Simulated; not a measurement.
SrTiHO2:
```
CELL_PARAMETERS angstrom
      3.94343     0.00000     0.00000
      0.00000     3.94343     0.00000
      0.00000     0.00000     3.68439
ATOMIC_POSITIONS crystal
  Sr 0.00000 0.00000 0.00000
  Ti 0.50000 0.50000 0.50000
  O  0.50000 0.00000 0.50000
  O  0.00000 0.50000 0.50000
  H  0.50000 0.50000 0.00000
```
The run is spin-polarised; directions of the spins, atom by atom: 0 ↑ 0 0 0 (a small moment on Ti).

Relaxed with PBEsol. Special points in fractions of this cell's reciprocal vectors: Γ (0.000, 0.000, 0.000); X (0.000, 0.500, 0.000); M (0.500, 0.500, 0.000); Z (0.000, 0.000, 0.500); R (0.000, 0.500, 0.500); A (0.500, 0.500, 0.500).

**Question.** List the band energies nearest the Fermi level at these points for the unnamed program at the PBEsol level (PAW).

**Answer.** In eV from the Fermi level; about four levels below and three above (degenerate sets whole), none deeper than 8.9 eV; points with the same levels are listed once.

```csv
k,below,above
Γ ↑,-3.62 -3.62 -0.41 -0.09 -0.09,2.15 2.35 2.67
X ↑,-5.17 -5.11 -5.06 -4.82,0.13 1.17 1.56
M ↑,-6.01 -5.65 -5.65 -3.27,1.70 1.70 2.05
Z ↑,-2.55 -0.61 -0.61 -0.09,0.65 2.38 4.95
R ↑,-4.59 -4.48 -3.07 -1.23,0.60 1.24 1.60
A ↑,-5.52 -5.52 -5.09 -3.13,0.92 1.37 1.37
Γ ↓,-4.20 -3.62 -3.62 -0.26,0.17 0.17 2.16
X ↓,-5.15 -5.07 -5.05 -4.80,0.41 1.20 1.71
M ↓,-5.96 -5.61 -5.61 -3.28,1.96 1.96 2.20
Z ↓,-3.72 -3.72 -2.54 -0.35 -0.35,0.07 0.78 2.51
R ↓,-4.58 -4.48 -3.05 -1.01,0.73 1.45 1.74
A ↓,-5.47 -5.47 -5.04 -3.13,1.06 1.60 1.60
```

Space group P4/mmm. The start of the workflow was typed in or built on a structure type; neither database checked (COD, Materials Project) lists it. Its standing as an ambient phase is unchecked. The cell was relaxed with PBEsol under the symmetry of its start; whether a distortion lowers the energy is not shown. Spin order of the final state: ferromagnetic, chosen from 4 collinear starts compared on coarse meshes (ties went to the first, and starts can fall back to one state), not a proven ground state. The moment is small (0.27 μB per cell), and the ferromagnetic start lost its moment on the coarse mesh, so the splitting between ↑ and ↓ levels may depend on the k-mesh. No Hubbard U is applied. The compound may be a true metal, but semilocal functionals without U, or a wrong spin order, can also close a gap. Spin–orbit coupling is left out wherever it is not named.

Potentials: the earlier of the program's two PAW sets. The files were generated under PBE; for other functionals the program regenerates the frozen cores, and for LDA and PBEsol the local potential too.
